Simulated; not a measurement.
CrSBr:
```cif
data_Br2Cr2S2
_chemical_formula_sum 'Cr2 S2 Br2'
_space_group_name_H-M_alt 'P 1'
_space_group_IT_number 1
_cell_length_a 3.52650
_cell_length_b 4.74135
_cell_length_c 8.05591
_cell_angle_alpha 90.000
_cell_angle_beta 90.000
_cell_angle_gamma 90.000
loop_
_space_group_symop_operation_xyz
  'x, y, z'
loop_
_atom_site_label
_atom_site_type_symbol
_atom_site_fract_x
_atom_site_fract_y
_atom_site_fract_z
_atom_site_occupancy
Cr1 Cr 0.50000 0.00000 0.87435 1
Cr2 Cr 0.00000 0.50000 0.12565 1
S1 S 0.50000 0.50000 0.92571 1
S2 S 0.00000 0.00000 0.07429 1
Br1 Br 0.00000 0.00000 0.65337 1
Br2 Br 0.50000 0.50000 0.34663 1
```
The run started spin-polarised and ended ferromagnetic.

Relaxed with r²SCAN+D4.

Task: Which orbitals make up the states near the band edges in r²SCAN+D4 in a plane-wave PAW code?

Result: Top 1 eV of the valence band: Cr 3d 44 %, Br 4p 30 %, S 3p 23 %. Bottom 1 eV of the conduction band: Cr 3d 62 %, S 3p 19 %, S 3s 7 %, Br 4p 7 %. Projections are on Löwdin-orthogonalised atomic valence shells; empty p or d shells of many metals are not among them.

Task: Tabulate the density of states.

Result: States/eV per cell of 6 atoms, in 0.25 eV bins, energy from the valence-band maximum.

```tsv
E (eV)	total	Cr 3d	Br 4p	S 3p
-7.88	0.00	0.00	0.00	0.00
-7.63	0.00	0.00	0.00	0.00
-7.38	0.00	0.00	0.00	0.00
-7.13	0.00	0.00	0.00	0.00
-6.88	0.00	0.00	0.00	0.00
-6.63	0.00	0.00	0.00	0.00
-6.38	0.00	0.00	0.00	0.00
-6.13	0.01	0.00	0.00	0.00
-5.88	0.56	0.11	0.04	0.34
-5.63	1.87	0.35	0.16	1.15
-5.38	2.54	0.41	0.22	1.64
-5.13	3.02	0.39	0.31	2.02
-4.88	2.52	0.44	0.43	1.42
-4.63	3.17	0.58	0.69	1.68
-4.38	5.48	0.90	1.92	2.34
-4.13	6.10	1.08	2.76	1.97
-3.88	4.82	1.04	2.08	1.51
-3.63	6.26	1.83	2.29	1.96
-3.38	5.04	1.38	2.07	1.42
-3.13	6.70	1.83	2.95	1.72
-2.88	7.35	2.03	3.44	1.65
-2.63	7.58	1.96	3.51	1.91
-2.38	6.92	1.78	3.18	1.77
-2.13	7.72	2.32	3.05	2.18
-1.88	6.96	1.84	2.97	1.99
-1.63	5.60	1.63	2.54	1.33
-1.38	7.49	3.72	1.73	1.86
-1.13	6.78	3.49	1.71	1.41
-0.88	6.91	3.24	1.99	1.46
-0.63	5.82	2.58	1.70	1.36
-0.38	2.44	0.83	0.87	0.68
-0.13	0.33	0.11	0.14	0.07
0.12	0.00	0.00	0.00	0.00
0.37	0.00	0.00	0.00	0.00
0.62	0.00	0.00	0.00	0.00
0.87	0.08	0.06	0.00	0.01
1.12	1.26	0.85	0.07	0.16
1.37	0.87	0.55	0.05	0.17
1.62	0.91	0.54	0.06	0.21
1.87	1.65	0.93	0.19	0.39
2.12	6.64	4.44	0.64	1.08
2.37	7.66	5.20	0.71	1.26
2.62	4.73	3.58	0.27	0.59
2.87	5.28	3.96	0.33	0.70
3.12	9.01	7.54	0.40	0.73
3.37	4.17	3.53	0.20	0.24
3.62	3.56	2.65	0.21	0.46
3.87	4.15	2.92	0.25	0.69
4.12	3.55	2.43	0.22	0.70
4.37	1.99	1.24	0.10	0.53
4.62	0.48	0.29	0.02	0.14
4.87	0.00	0.00	0.00	0.00
5.12	0.00	0.00	0.00	0.00
5.37	0.00	0.00	0.00	0.00
5.62	0.04	0.00	0.00	0.00
```

Space group Pmmn. The first step of the workflow began from a Materials Project structure, measured or hypothetical; the Crystallography Open Database copy checked does not list it. Its standing as an ambient phase is unchecked. Symmetry was held in the r²SCAN+D4 relaxation; whether a distortion lowers the energy is not shown. Magnetic state: ferromagnetic, chosen from 5 collinear starts compared on coarse meshes (ties went to the first, and starts can fall back to one state), not a proven ground state. Other orbital occupations within this spin state were not tried. No Hubbard U is applied. Scalar-relativistic: spin–orbit coupling is off unless named, which matters more the heavier the elements.

Potentials: the later of the program's two PAW sets.
